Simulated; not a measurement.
**Mo2Cl2N as a free-standing sheet: computed properties**

Mo2Cl2N:
```
CELL_PARAMETERS angstrom
      2.96446     0.00000     0.00000
     -1.48223     2.56730     0.00000
      0.00000     0.00000    39.00000
ATOMIC_POSITIONS crystal
  Cl 0.33333 0.66667 0.41805
  Mo 0.66667 0.33333 0.46446
  N  0.00000 0.00000 0.50000
  Mo 0.33333 0.66667 0.53554
  Cl 0.66667 0.33333 0.58195
```
The layer is periodic in x and y and isolated along z.

Method: r²SCAN+D4 (plane waves, PAW). Lattice and atoms are relaxed at this level; other levels are named.

**Structure**

```json
{
 "In-plane lattice": "a = 2.964 Å",
 "distance_between_the_outermost_nuclei": "6.39 Å"
}
```

**Electronic structure**

```json
{
 "electronic_character": "metallic",
 "work_function": "4.33 eV",
 "Gap with spin–orbit coupling": "none"
}
```

**Charges**

```json
{
  "bader_charges": "Cl -0.57, Mo +1.32, N -1.51 e"
}
```

Space group P-3m1 (M2XT2 MXene (fcc sites)-type). The layer was typed in or built on a layer type; whether it exists free-standing was not checked. Symmetry was held in the r²SCAN+D4 relaxation; its stability against distortions is not shown here. The workflow began spin-polarised and lost its moments. Scalar-relativistic: spin–orbit coupling is off unless named, which matters more the heavier the elements.

Potentials: the later of the program's two PAW sets.
